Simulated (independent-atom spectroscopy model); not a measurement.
# X-ray reflectivity of Au / AlAs / IrO₂ / SrTiO₃

Simulated: specular X-ray reflectivity by Parratt recursion with Névot-Croce roughness and Henke factors; no beam divergence or background; θ is the grazing angle of incidence, not 2θ. Photon energy 8047.8 eV; layers from the top.

| layer | density (g/cm³) | thickness (nm) | roughness of its top (nm) |
| --- | --- | --- | --- |
| Au | 18.92 | 5.73 | 0.28 |
| AlAs | 3.58 | 8.72 | 0.22 |
| IrO₂ | 10.65 | 14.5 | 0.62 |
| SrTiO₃ | 5.12 | substrate | 0.85 |

```
θ (°)  log₁₀ R
 0.08    -0.01
 0.11    -0.02
 0.14    -0.02
 0.17    -0.03
  0.2    -0.04
 0.23    -0.04
 0.26    -0.05
 0.29    -0.06
 0.32    -0.08
 0.35    -0.15
 0.38    -0.22
 0.41    -0.11
 0.44    -0.13
 0.47    -0.20
  0.5    -0.29
 0.53    -0.34
 0.56    -0.43
 0.59    -0.59
 0.62    -0.70
 0.65    -0.69
 0.68    -0.73
 0.71    -0.86
 0.74    -1.03
 0.77    -1.18
  0.8    -1.33
 0.83    -1.61
 0.86    -2.15
 0.89    -3.09
 0.92    -2.85
 0.95    -2.65
 0.98    -2.66
 1.01    -2.52
 1.04    -2.36
 1.07    -2.33
  1.1    -2.40
 1.13    -2.38
 1.16    -2.23
 1.19    -2.10
 1.22    -2.06
 1.25    -2.08
```

The reflectivity stays below one half from 0.53° on. Away from its ends the grid shows 3 minima deeper than 0.02 in log₁₀ R, and log₁₀ R is -2.1 at 1.25°.
